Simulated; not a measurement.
A starting guess for AlN:

```
CELL_PARAMETERS angstrom
      2.48652     0.00000     0.00000
      0.00000     2.48652     0.00000
      0.00000     0.00000     2.48652
ATOMIC_POSITIONS crystal
  Al 0.00000 0.00000 0.00000
  N  0.50000 0.50000 0.50000
```

Task: What pressure does DFT-PBE with PAW potentials find here?

Result: 39.0 GPa.

Task: Cell and atoms are relaxed under the start's symmetry. What changes?

Result: The volume grows by 16.0 % and the energy changes by -132 meV/atom; space group Pm-3m. Structure at the end of this first relaxation, on a coarse k-mesh:
```
CELL_PARAMETERS angstrom
      2.61282     0.00000     0.00000
      0.00000     2.61282     0.00000
      0.00000     0.00000     2.61282
ATOMIC_POSITIONS crystal
  Al 0.00000 0.00000 0.00000
  N  0.50000 0.50000 0.50000
```

The cell is a constructed one: a structure type filled with these elements; neither database checked (COD, Materials Project) lists it. It is not the phase usual at ambient conditions (wurtzite, space group No. 186). The cell was relaxed with PBE under the symmetry of its start; whether a distortion lowers the energy is not shown.

Potentials: the later of the program's two PAW sets.
